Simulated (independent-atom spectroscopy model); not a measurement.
Calculated for a thin film: kinematic factor at the mean atomic weight, Rutherford cross section in the laboratory frame with L'Ecuyer screening, area = atoms × cross section. Energy loss, isotope splitting and nuclear resonances are left out, resolution is ideal, and atoms about as light as the ion give no peak. Conditions: 1 MeV ⁴He ions, scattering angle 150°.

**Question.** Which composition gives this spectrum?

| energy (keV) | relative intensity |
| --- | --- |
| 84 | 0.19 |
| 385 | 7.4 |
| 450 | 3.2 |
| 775 | 100.0 |

In this model the signal per atom, relative to the largest, is 0.00568 for the peak at 84, 0.0740 for the peak at 385, 0.0969 for the peak at 450, 1.00 for the peak at 775.

A. Li₃Ni₅OF₁₁
B. Li₄Ni₇O₂F₁₄
C. LiNi₃O₃F
D. Li₂NiOF₂

**Answer.** C. Assignments: 84 Li, 385 O, 450 F, 775 Ni. Intensity over signal per atom gives Li 0.19/0.00568 ≈ 33, O 7.4/0.0740 ≈ 100, F 3.2/0.0969 ≈ 33, Ni 100.0/1.00 ≈ 100, in the ratio 1 : 3 : 1 : 3.
